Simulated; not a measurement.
hypothetical Ti (diamond), conventional cell a = 5.6791 Å, b = 5.6791 Å, c = 5.6791 Å, α = 90.00°, β = 90.00°, γ = 90.00°. The calculation uses the primitive cell of 2 atoms, to which meshes and values per cell refer.

This relaxed cell (volume V₀) is scaled evenly in all directions, its shape held. Symmetry pins the atoms to their sites.

All values below come from PBE (plane waves to 420 eV, PAW, scalar-relativistic). k mesh 14×14×14 (Γ-centred), Fermi-Dirac smearing 0.05 eV. E stands for the smeared free energy. Compression counts positive. Ti is run without spin polarisation. Ti was placed on the diamond prototype; in this space group it isn't among the measured cells at hand, so it is a hypothetical phase, unless it forms under other conditions; Ti is hcp (space group No. 194) at ambient conditions and bcc (No. 229) at high temperature. Ti was relaxed with its symmetry unable to fall. ΔE is measured from the relaxed starting cell.

The scan covers V/V₀ from 0.940 to 1.060 in 13 points.

**Question.** What pressure does the cell carry at V/V₀ = 0.940?

**Answer.** 2.3 GPa.

**Question.** What is ΔE at V/V₀ = 0.940?

**Answer.** 10 meV/atom.

(Under strain, the slope of the energy per volume gives the stress and its curvature an elastic modulus.)
